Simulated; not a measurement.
Settings compared: BeTe2S

input.yaml:

```yaml
crystal:
  lattice:
    - [4.02928923, 0.11287158, -0.08238947]
    - [1.68091664, -11.74739991, -0.12031395]
    - [0.08261795, -0.0268334, -4.08836316]
  atoms:
    - { symbol: Te, position: [0.961807, 0.145563, 0.777469] }
    - { symbol: Te, position: [0.090804, 0.829756, 0.254881] }
    - { symbol: Te, position: [0.588968, 0.856704, 0.815279] }
    - { symbol: Te, position: [0.405592, 0.142327, 0.233188] }
    - { symbol: S, position: [0.27777, 0.414073, 0.760499] }
    - { symbol: S, position: [0.694364, 0.605977, 0.22514] }
    - { symbol: Be, position: [0.232766, 0.627314, 0.733648] }
    - { symbol: Be, position: [0.804351, 0.346594, 0.176675] }
kpoints:
  mp_grid: { grid: [5, 2, 5], shift: [0.0, 0.5, 0.0] }
magnetization:
  spin_polarized: false
scf:
  occupations: { method: fermi_dirac, width: 0.0121 }
hamiltonian:
  pseudopotentials: { kind: paw }
  xc: lda
basis:
  ecutwfc: 420
output:
  forces: true
  stress: true
  eigenvalues: true
```

Launch command:

```bash
dft run input.yaml --threads 1 --pin off --max-ram 2560MiB --backend cpu --events-out ev --progress --plain --runs-dir out
```

Origin of the cell: a known structure type with other elements, at an estimated volume, so it need not be a known compound.

Output of this run (shortened):

```
SCF iter   1: F=—  HF=-29218.825378 eV  Δρ=6.56e-3  dr2=2.05e-1
SCF iter   2: F=—  HF=-29218.809960 eV  Δρ=3.66e-3  dr2=8.64e-2  defer=27
SCF iter   3: F=—  HF=-29218.798580 eV  Δρ=7.69e-4  dr2=3.37e-3  defer=48
SCF iter   4: F=—  HF=-29218.798009 eV  Δρ=2.54e-4  dr2=5.57e-4  defer=60
SCF iter   5: F=—  HF=-29218.797925 eV  Δρ=8.77e-5  dr2=6.33e-5  defer=60
SCF iter   6: F=—  HF=-29218.797914 eV  Δρ=3.81e-5  dr2=1.21e-5  defer=60
SCF iter   7: F=—  HF=-29218.797913 eV  Δρ=1.10e-5  dr2=1.48e-6  defer=60
SCF iter   8: F=—  HF=-29218.797913 eV  Δρ=4.10e-6  dr2=2.75e-7  defer=60
SCF iter   9: F=-29218.797912 eV  HF=-29218.797912 eV  Δρ=1.51e-6  dr2=3.22e-8
SCF 1 converged in 9 iterations: F = -29218.797912 eV  dr2 = 3.22e-8
SCF converged after 9 iterations
Free energy (F): -29218.797912 eV
Harris-Foulkes:  -29218.797912 eV  (|F-HF|=2.79e-8)
Internal energy: -29218.794630 eV  (E = F + TS)
E sigma→0 (E₀):  -29218.796271 eV
Entropy (-TS):   -0.003283 eV (-0.410 meV/atom)
Fermi energy:    7.706688 eV
--- Per-component energies (eV) ---
  E_band       = -1095.345007
  E_kinetic    = 967.986200
  E_local      = -9116.694128  (includes V_loc(G=0)·N_el)
  E_nonlocal   = -1152.219571
  E_hartree    = 5188.086172
  E_xc         = -721.630836
  E_vxc        = -629.605729  (∫ρ·V_xc dr)
  E_paw        = -19285.538293  (= ΣΔE_a)
  E_vpaw       = -1540.994641  (= ΣTr[D̂ρ^β])
  E_aug_tail   = -0.000764  (compensation charges beyond the density's cutoff)
  E_ewald      = -5101.865023
  E_core_change = 3.081614  (= ΣΔE_core)
  E_smearing   = -0.003283  (= −TS)
  Σ components = -29218.797912   (vs F -29218.797912, Δ=0.00e0)
--- Forces (eV/Å), atoms counted from 1 ---
  atom   1  Te    -1.962964    -0.337356     1.615457
  atom   2  Te    -0.189240     0.643033    -2.203190
  atom   3  Te    -0.122265    -0.860584     2.047995
  atom   4  Te     2.208133     0.008935    -1.872344
  atom   5  S     -0.085640    -0.748127    -0.839076
  atom   6  S     -0.442019     0.506763     0.112436
  atom   7  Be     0.671675     2.102854    -0.055353
  atom   8  Be    -0.077672    -1.315540     1.194075
  max |Σ_I F_I| component: 2.21e-5 eV/Å
--- Stress (GPa, compression-positive) ---
        0.407693       2.108691       0.259455
        2.108691      -6.119391       0.528584
        0.259455       0.528584       0.668475
  P = ⅓ Tr σ = -1.6811 GPa (-16.811 kbar)
```

The same input was run again with these changes:

1. `magnetization` { spin_polarized: false } → { spin_polarized: true } (starts: flip); `kpoints.mp_grid.grid` [5, 2, 5] → [2, 1, 2]; `scf.occupations.width` 0.0121 → default; `scf.occupations.method` fermi_dirac → tetrahedron_uncorrected; typed moments: none
2. `crystal.symmetry` default → { detect: false }; `scf.initial_density.chi_scale` default → 0.1; `accuracy` default → high
3. `scf.lower_state_search` default → standard; `hamiltonian.xc` lda → pbe
4. `hamiltonian.hubbard` default → { sites: [{ species: S, l: f, u_eff: 30.0 }] }; `scf.max_iter` default → 75

| run | end | SCF iterations | P (GPa) | max force component (eV/Å) | moment (μB) | ΔE(σ→0) (meV/atom) |
| --- | --- | --- | --- | --- | --- | --- |
| base | converged | 9 | -1.68 | 2.208 | – | 0 |
| 1 | converged | 15 | 0.23 | 1.349 | 0.00 | 185.93 |
| 2 | converged | 12 | -1.68 | 2.208 | – | 0.00 |
| 3 | converged | 9 | 1.95 | 2.358 | – | – |
| 4 | input refused | 0 | – | – | – | – |

Energies are compared only where functional, datasets, charge and starting cell are the same.

Not properties of the system: run 1 (too coarse or loose: `kpoints.mp_grid.grid` = [2, 1, 2]).

Caveats of the base run: no spin-orbit coupling, though heavy elements are present; the k mesh is coarse if the cell is a metal.

Run 1: spin is on but no moment was typed.

Time of the base run: 11 s on 1 thread of Intel(R) Xeon(R) 6975P-C (Granite Rapids), on a shared host, peak memory 0.5 GiB, from the program's own first density.
